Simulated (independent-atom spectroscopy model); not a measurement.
## X-ray reflectivity of CoSi₂ / SiO₂

Calculated: specular X-ray reflectivity by Parratt recursion with Névot-Croce roughness and Henke factors; no beam divergence or background; θ is the grazing angle of incidence, not 2θ. Photon energy 6930.3 eV; layers from the top.

| layer | density (g/cm³) | thickness (nm) | roughness of its top (nm) |
| --- | --- | --- | --- |
| CoSi₂ | 4.83 | 4.91 | 0.81 |
| SiO₂ | 2.2 | substrate | 0.68 |

(θ (°), log₁₀ R): (0.100, -0.01), (0.150, -0.01), (0.200, -0.02), (0.250, -0.07), (0.300, -0.49), (0.350, -0.73), (0.400, -0.93), (0.450, -1.11), (0.500, -1.29), (0.550, -1.48), (0.600, -1.66), (0.650, -1.86), (0.700, -2.06), (0.750, -2.27), (0.800, -2.50), (0.850, -2.75), (0.900, -3.03), (0.950, -3.35), (1.000, -3.71), (1.050, -4.11), (1.100, -4.42), (1.150, -4.44), (1.200, -4.30), (1.250, -4.18), (1.300, -4.11), (1.350, -4.09), (1.400, -4.09), (1.450, -4.13), (1.500, -4.19), (1.550, -4.27), (1.600, -4.37), (1.650, -4.50), (1.700, -4.64), (1.750, -4.81), (1.800, -5.00), (1.850, -5.22), (1.900, -5.48), (1.950, -5.79), (2.000, -6.19), (2.050, -6.76), (2.100, -7.93), (2.150, -7.74), (2.200, -7.01), (2.250, -6.73), (2.300, -6.59), (2.350, -6.52), (2.400, -6.51), (2.450, -6.54), (2.500, -6.59), (2.550, -6.67)

The reflectivity stays below one half from 0.3° on. Away from its ends the grid shows 2 minima deeper than 0.02 in log₁₀ R, and log₁₀ R is -6.7 at 2.55°.
